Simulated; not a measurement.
**KH: stable or not**

The structure comes from a generated guess, relaxed at this level; another structure or a mixture of phases may lie lower.

These are results of DFT PBE, scalar-relativistic, plane waves, PAW, not measurements. Plane waves to 420 eV, a 6×6×1 mesh through Γ for the 2-atom cell and 0.02 eV Gaussian smearing; no spin polarisation.

This is a two-dimensional sheet: the third axis spans vacuum and isn't periodic.

```
K H
1.0
     4.46191    0.00000    0.00000
    -2.23095    3.86413    0.00000
     0.00000    0.00000   23.80000
K H
1 1
Cartesian
  2.2310 1.2880 7.0000
  0.0000 0.0000 7.0000
```

The zero of energy is the elements' standard structures at the same level (H₂ as a molecule); no fitted shifts are applied.

Task: These tests were run: energy against the elements; phonons on a 3×3×1 q mesh. What do they show?

Result:

```csv
test,result
energy against the elements,−0.042 eV/atom
phonons on a 3×3×1 q mesh,no imaginary mode on the mesh
```

It fails none of these tests. Other phases of the system weren't compared here, so this isn't yet thermodynamic stability.

With hydrogen, zero-point motion can shift formation energies by some tens of meV/atom. The run for the phonons used a 6×6×1 k mesh.

Wall-clock times, where recorded: PBE single point (2 atoms), 3.3 s; PBE cell relaxation (2 runs, 2 atoms), 15 to 16 s each; PBE phonon run, 94 s. They ran on one thread of Arm Neoverse V2. The times give a sense of scale, and aren't a controlled comparison. The hosts were shared with other jobs. The program was a development build.
